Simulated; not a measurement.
**Which starts lead to the lowest B2Pt3 cell?**

Level of theory: DFT PBE, scalar-relativistic, plane waves, PAW. The screen uses 420 eV, coarse Γ-centred meshes (up to 0.6 Å⁻¹ on the start cell), Gaussian smearing of 0.2 eV, tolerances of 0.08 eV/Å and 0.8 GPa and 16 steps at most, with the symmetry of each start kept. No spin polarisation. Energies are free energies per atom, good to about 0.1 eV/atom between metallic cells, end volumes are rough, and groups of ends are read at 0.1 Å.

The candidates are structure types from databases with the species swapped, cells proposed by chemical analogy and random cells on Wyckoff sites, with guessed sizes.

| # | made from | sites | V start (Å³/atom) |
| --- | --- | --- | --- |
| 1 | proposed by analogy (P-3m1) | B 2d; Pt 2d, 1a | 12.1 |
| 2 | random sites (P6mm) | B 2b; Pt 3c | 12.4 |
| 3 | random sites (Cmmm) | B 4l; Pt 4f, 2a | 13.3 |
| 4 | B3Ru2 cell (P6_3/mmc) | B 4f; Pt 4f, 2d | 12.0 |
| 5 | Zr3Cd2 cell (Pmmm) | B 1h, 1d; Pt 1c, 1b, 1a | 17.0 |
| 6 | random sites (P4/mbm) | B 4g; Pt 4g, 2c | 13.0 |
| 7 | random sites (Pmmm) | B 2s; Pt 2n, 1d | 12.6 |
| 8 | proposed by analogy (Immm) | B 4h; Pt 2a, 4j | 12.1 |
| 9 | proposed by analogy (P4/mbm) | B 4g; Pt 4h, 2a | 12.1 |
| 10 | proposed by analogy (P-6m2) | B 1b, 1d; Pt 2i, 1a | 12.1 |
| 11 | Sn3Pt2 cell (P6_3/mmc) | B 4f; Pt 4f, 2b | 11.9 |
| 12 | random sites (Fd-3m) | B 16c; Pt 16d, 8a | 14.9 |
| 13 | random sites (P4/mmm) | B 1d, 1c; Pt 2g, 1a | 13.3 |
| 14 | random sites (P4/mmm) | B 2f; Pt 2e, 1a | 12.5 |
| 15 | proposed by analogy (P-3m1) | B 2d; Pt 2d, 1a | 12.1 |
| 16 | random sites (P6/mmm) | B 1b, 1a; Pt 3g | 15.3 |
| 17 | proposed by analogy (P6_3/mmc) | B 4e; Pt 4f, 2c | 12.1 |
| 18 | random sites (R-3m) | B 6c; Pt 6c, 3b | 13.9 |
| 19 | random sites (P6/mmm) | B 2e; Pt 3g | 15.4 |
| 20 | random sites (R-3m) | B 3a, 3b; Pt 9e | 13.5 |
| 21 | Li3Ga2 cell (R-3m) | B 6c; Pt 6c, 3a | 13.8 |
| 22 | random sites (Pm-3m) | B 1b, 1a; Pt 3c | 14.5 |
| 23 | random sites (P-62m) | B 2c; Pt 3f | 12.9 |
| 24 | random sites (P6/mmm) | B 2c; Pt 3g | 15.2 |
| 25 | Mg2Sb3 cell (P-3m1) | B 2d; Pt 2d, 1a | 14.7 |

Question: Which candidates end lowest after the short relaxation, and how do the others rank?

Answer: The lowest end has space group P6_3/mmc (No. 194) and 12.5 Å³/atom; only candidate 17 reaches it. The lowest start before relaxing, candidate 11, ends close behind. 3 other ends lie within 0.1 eV/atom of it, so the top isn't resolved yet.

| # | E start (eV/atom) | E end (eV/atom) | end group | V end (Å³/atom) | finished | same end as |
| --- | --- | --- | --- | --- | --- | --- |
| 17 | 0.19 | 0.00 | P6_3/mmc | 12.5 | yes | - |
| 4 | 3.80 | 0.02 | P6_3/mmc | 12.7 | yes | - |
| 11 | 0.13 | 0.02 | P6_3/mmc | 12.5 | yes | - |
| 1 | 0.32 | 0.06 | P-3m1 | 12.6 | yes | - |
| 15 | 0.41 | 0.07 | P-3m1 | 12.6 | yes | 1 |
| 25 | 1.04 | 0.08 | P-3m1 | 12.6 | yes | 1 |
| 24 | 0.66 | 0.11 | P6/mmm | 16.4 | yes | - |
| 2 | 6.47 | 0.16 | P6/mmm | 16.0 | yes | - |
| 23 | 5.43 | 0.22 | P-62m | 14.9 | yes | - |
| 8 | 0.31 | 0.22 | Immm | 12.3 | yes | - |
| 9 | 0.35 | 0.30 | P4/mbm | 11.8 | yes | - |
| 14 | 0.70 | 0.35 | P4/mmm | 14.7 | yes | - |
| 3 | 1.34 | 0.40 | P4/mmm | 12.5 | yes | - |
| 10 | 0.49 | 0.42 | P-6m2 | 12.3 | yes | - |
| 13 | 1.52 | 0.49 | P4/mmm | 13.7 | yes | - |
| 18 | 1.46 | 0.51 | R-3m | 14.8 | yes | - |
| 6 | 14.80 | 0.58 | P4/mbm | 18.9 | yes | - |
| 21 | 1.21 | 0.58 | R-3m | 16.0 | stopped early | - |
| 20 | 1.29 | 0.71 | R-3m | 14.8 | yes | - |
| 19 | 4.28 | 0.82 | P6/mmm | 14.5 | yes | - |
| 16 | 5.23 | 0.82 | P6/mmm | 14.5 | yes | 19 |
| 5 | 5.48 | 0.90 | Pmmm | 15.1 | stopped early | - |
| 22 | 0.95 | 0.95 | Pm-3m | 14.3 | yes | - |
| 12 | 1.24 | 1.20 | Fd-3m | 16.1 | yes | - |
| 7 | 13.36 | 1.47 | Pmmm | 25.5 | yes | - |

Energies count from the lowest end; groups are read at 0.1 Å. Cells stopped early, at the step cap or the time limit, are upper bounds. Ends are matched loosely, so a merged end can be a slightly distorted copy, and ends listed apart can be strained forms of one structure.

Spin–orbit coupling, which can matter for Pt, is left out. The runs shown took about 17 CPU minutes on AMD EPYC 7R43 64-Core Processor (Zen 3), a shared host. Some types were kept out of the candidates beforehand, so the set may lack a known form.
